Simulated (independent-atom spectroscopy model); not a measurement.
**V₆O₁₃: photoelectron survey**

Material: V₆O₁₃, density 3.927 g/cm³ (from a DFT-relaxed cell). Peak areas are calculated for a homogeneous solid (computed cross sections, dipole angular factors, TPP-2M paths, tabulated binding energies of the elements, no chemical shifts). The TPP-2M gap parameter is set to 0, which shortens the paths if the solid is an insulator. Listed are full shells bound by more than 14 eV, with kinetic energy above 150 eV and area above 1 % of the strongest (a doublet is listed only if both partners pass the cuts on binding and kinetic energy, and then whole if its stronger partner passes 1 %); Auger lines and the 2s levels of N, O and F are left out, and shallow levels are bands in real solids.

Conditions: photon energy 1486.7 eV, 90° between source and analyser.

```
binding energy (eV)  assignment  relative intensity
               37.2        V 3p                19.4
               66.3        V 3s                11.5
              512.1     V 2p3/2                90.4
              519.8     V 2p1/2                46.3
              532.0        O 1s               100.0
              626.7        V 2s                52.9
```

Q: How do the shares of the listed intensity compare with the atomic fractions?

A: V: 68.8 % of the intensity, 31.6 % of the atoms; O: 31.2 % of the intensity, 68.4 % of the atoms. Subshell cross sections and mean free paths differ from peak to peak.
